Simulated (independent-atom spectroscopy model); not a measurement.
## X-ray reflectivity of Si₃N₄ / SiO₂ / HfN / InP

Model calculation of the specular X-ray reflectivity by Parratt recursion with Névot-Croce roughness and Henke factors; no beam divergence or background; θ is the grazing angle of incidence, not 2θ. Photon energy 8047.8 eV; layers from the top.

| layer | density (g/cm³) | thickness (nm) | roughness of its top (nm) |
| --- | --- | --- | --- |
| Si₃N₄ | 2.96 | 17.8 | 0.77 |
| SiO₂ | 1.92 | 9.38 | 0.95 |
| HfN | 12.23 | 3.95 | 0.74 |
| InP | 4.81 | substrate | 0.5 |

```tsv
θ (°)	log₁₀ R
0.08	0.00
0.11	-0.01
0.14	-0.01
0.17	-0.01
0.2	-0.02
0.23	-0.03
0.26	-0.22
0.29	-0.14
0.32	-0.21
0.35	-0.51
0.38	-0.60
0.41	-0.52
0.44	-0.64
0.47	-0.95
0.5	-1.16
0.53	-1.06
0.56	-1.09
0.59	-1.31
0.62	-1.57
0.65	-1.52
0.68	-1.45
0.71	-1.56
0.74	-1.83
0.77	-2.06
0.8	-2.04
0.83	-2.04
0.86	-2.23
0.89	-2.63
0.92	-2.91
0.95	-2.77
0.98	-2.77
1.01	-3.03
1.04	-3.60
1.07	-3.86
1.1	-3.61
1.13	-3.69
1.16	-4.12
1.19	-4.60
1.22	-4.45
1.25	-4.69
```

The reflectivity stays below one half from 0.35° on. Away from its ends the grid shows 8 minima deeper than 0.02 in log₁₀ R, and log₁₀ R is -4.7 at 1.25°.
